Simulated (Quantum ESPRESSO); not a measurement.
Field gradients of CaClF from the PAW reconstruction of the field gradient on a scalar-relativistic PBE ground state (a modified build of Quantum ESPRESSO, JTH datasets). The input of pw.x:

```
&CONTROL
  calculation = 'scf'
  prefix = 'x'
  pseudo_dir = './pseudo'
  outdir = './out'
  tprnfor = .true.
/
&SYSTEM
  ibrav = 0
  nat = 6
  ntyp = 3
  ecutwfc = 50
  ecutrho = 200
  occupations = 'fixed'
  nbnd = 28
/
&ELECTRONS
  conv_thr = 1e-11
/
ATOMIC_SPECIES
Ca 40.078 Ca.GGA_PBE-JTH.UPF
Cl 35.450 Cl.GGA_PBE-JTH.UPF
F 18.998 F.GGA_PBE-JTH.UPF
CELL_PARAMETERS angstrom
    3.915234700000     0.000000000000     0.000000000000
    0.000000000000     3.915234700000     0.000000000000
    0.000000000000     0.000000000000     6.705767600000
ATOMIC_POSITIONS crystal
Ca     0.000000000000     0.500000000000     0.802973597600
Ca     0.500000000000     0.000000000000     0.197026402400
Cl     0.500000000000     0.000000000000     0.641906051800
Cl     0.000000000000     0.500000000000     0.358093948200
F      0.500000000000     0.500000000000     0.000000000000
F      0.000000000000     0.000000000000     0.000000000000
K_POINTS automatic
6 6 4 0 0 0
```
The cell was made here from a computed Materials Project entry: strained by -2 % along the unique axis and by +1 % across it, atoms relaxed (PBE without dispersion, pw.x of Quantum ESPRESSO, symmetry kept). The parent is CaClF in P4/nmm; whether this form has been observed was not checked. Stability against distortions was not tested.

Vzz is the sum of three terms, each taken along its main axis: the smooth valence density, the ions (nucleus and frozen core) with the augmentation charges of all other spheres, and the all-electron minus smooth density in the atom's own sphere. The split hangs on the datasets.  Cores are frozen. Against all-electron runs on small test molecules, this scheme's |Vzz| missed by −3 to −9 % on Cl, −6 to +4 % (−29 % in KF) on F. Ca had no test against all-electron runs.

| site | smooth valence density | ions and other spheres | own sphere | Vzz (a.u.) |
|---|---|---|---|---|
| Ca (atoms 1, 2) | 0.046 | -0.047 | [?] | [?] |
| Cl (atoms 3, 4) | -0.088 | 0.076 | [?] | [?] |
| F (atoms 5, 6) | 0.152 | -0.145 | [?] | [?] |

Task: What belongs in the gaps?

Result: 
- Ca (atoms 1, 2), own sphere: 0.042
- Ca (atoms 1, 2), Vzz (a.u.): 0.042
- Cl (atoms 3, 4), own sphere: -0.158
- Cl (atoms 3, 4), Vzz (a.u.): -0.170
- F (atoms 5, 6), own sphere: 0.038
- F (atoms 5, 6), Vzz (a.u.): 0.045
